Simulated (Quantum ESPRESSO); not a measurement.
Field gradients of Rb2GeF6 from the PAW reconstruction of the field gradient on a scalar-relativistic PBE ground state (a modified build of Quantum ESPRESSO, JTH datasets), 22.5 Ha, k-mesh 5×5×3 through Γ:

```yaml
crystal:
  lattice:
    - [5.89633, 0.00000, 0.00000]
    - [-2.94817, 5.10637, 0.00000]
    - [0.00000, 0.00000, 9.57353]
  atoms:
    - { symbol: Rb, position: [0.00000, 0.00000, 0.09578] }
    - { symbol: Rb, position: [0.00000, 0.00000, 0.59578] }
    - { symbol: Rb, position: [0.66667, 0.33333, 0.37383] }
    - { symbol: Rb, position: [0.33333, 0.66667, 0.87383] }
    - { symbol: Ge, position: [0.66667, 0.33333, 0.75700] }
    - { symbol: Ge, position: [0.33333, 0.66667, 0.25700] }
    - { symbol: F, position: [0.52256, 0.47744, 0.64594] }
    - { symbol: F, position: [0.04512, 0.52256, 0.14594] }
    - { symbol: F, position: [0.52256, 0.04512, 0.64594] }
    - { symbol: F, position: [0.47744, 0.52256, 0.14594] }
    - { symbol: F, position: [0.95488, 0.47744, 0.64594] }
    - { symbol: F, position: [0.47744, 0.95488, 0.14594] }
    - { symbol: F, position: [0.18583, 0.81417, 0.36186] }
    - { symbol: F, position: [0.37166, 0.18583, 0.86186] }
    - { symbol: F, position: [0.18583, 0.37166, 0.36186] }
    - { symbol: F, position: [0.81417, 0.18583, 0.86186] }
    - { symbol: F, position: [0.62834, 0.81417, 0.36186] }
    - { symbol: F, position: [0.81417, 0.62834, 0.86186] }
```
The geometry is a computed Materials Project entry, not a measured one. It is Rb2GeF6 in P6₃mc; whether this form has been observed was not checked. Stability against distortions was not tested. Forces on the atoms reach 0.31 eV/Å at this level.

Vzz is the sum of three terms, each taken along its main axis: the smooth valence density, the ions (nucleus and frozen core) with the augmentation charges of all other spheres, and the all-electron minus smooth density in the atom's own sphere. The split hangs on the datasets.  Cores are frozen. Against all-electron runs on small test molecules, this scheme's |Vzz| missed by −6 to +4 % (−29 % in KF) on F. Rb, Ge had no test against all-electron runs.

```
site                               smooth valence density  ions and other spheres  own sphere  Vzz (a.u.)
---------------------------------  ----------------------  ----------------------  ----------  ----------
Rb1 (atoms 1, 2)                                    0.037                  -0.032  (withheld)  (withheld)
Rb2 (atoms 3, 4)                                    0.007                  -0.008  (withheld)  (withheld)
Ge (atoms 5, 6)                                     0.040                  -0.039  (withheld)  (withheld)
F1 (atoms 7, 8, 9, 10, 11, 12)                     -0.034                   0.267  (withheld)  (withheld)
F2 (atoms 13, 14, 15, 16, 17, 18)                  -0.089                   0.341  (withheld)  (withheld)
```

Task: Some entries are withheld; supply them.

Result: 
- Rb1 (atoms 1, 2), own sphere: 0.165
- Rb1 (atoms 1, 2), Vzz (a.u.): 0.170
- Rb2 (atoms 3, 4), own sphere: -0.049
- Rb2 (atoms 3, 4), Vzz (a.u.): -0.051
- Ge (atoms 5, 6), own sphere: 0.048
- Ge (atoms 5, 6), Vzz (a.u.): 0.049
- F1 (atoms 7, 8, 9, 10, 11, 12), own sphere: 1.083
- F1 (atoms 7, 8, 9, 10, 11, 12), Vzz (a.u.): 1.316
- F2 (atoms 13, 14, 15, 16, 17, 18), own sphere: 1.176
- F2 (atoms 13, 14, 15, 16, 17, 18), Vzz (a.u.): 1.428
